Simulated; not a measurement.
**Coordination and ¹³⁹La quadrupole coupling in La₅Ge₃**

Cell: a computed structure from the Materials Project (it need not be an observed phase).

```cif
data_La5Ge3
_symmetry_space_group_name_H-M 'P6_3/mcm'
_symmetry_Int_Tables_number 193
_cell_length_a 9.0163
_cell_length_b 9.0163
_cell_length_c 6.9633
_cell_angle_alpha 90.000
_cell_angle_beta 90.000
_cell_angle_gamma 120.000
loop_
_atom_site_label
_atom_site_type_symbol
_atom_site_symmetry_multiplicity
_atom_site_Wyckoff_symbol
_atom_site_fract_x
_atom_site_fract_y
_atom_site_fract_z
La1 La 4 d 0.6667 0.3333 0.0000
La5 La 6 g 0.7506 0.7506 0.7500
Ge Ge 6 g 0.3918 0.3918 0.7500
```

One atom of each set is listed.

All values are calculated (DFT, PBE, plane waves and PAW, scalar-relativistic, 420 eV cutoff, Γ-centred 4×4×5 k-points, Fermi–Dirac smearing 0.05 eV), not measured.

Q(¹³⁹La) = 206.0 mb.

**Question.** Order the La environments from the weakest to the strongest quadrupole coupling.
A. La1: 6 Ge at 3.28 Å, 8 La at 3.48–3.86 Å
B. La5: 3 Ge at 3.10–3.24 Å; also 2 Ge at 3.71 Å

**Answer.** A (13.6 MHz, η = 0.00), B (58.6 MHz, η = 0.15).

An axis of threefold or higher order runs through La1, so V_zz lies along it and η is zero.

The run finds no gap above 0.1 eV (a metal, or nearly one), so the gradients can move by 10 % or more with the k-mesh. Without spin–orbit coupling (the program notes it for La) the gradients can shift by some per cent, and by up to a factor of two, as the program warns.

The run behind this (16 atoms in its input) took 3.6 min (wall time) on one thread of Arm Neoverse N1, with a peak memory of 1.1 GiB. Launch command: `dft run input.yaml --threads 1 --pin off --max-ram 3072MiB --backend cpu --events-out ev --progress --plain --runs-dir out`. The host was shared, so the time is rough. The program was a development build.
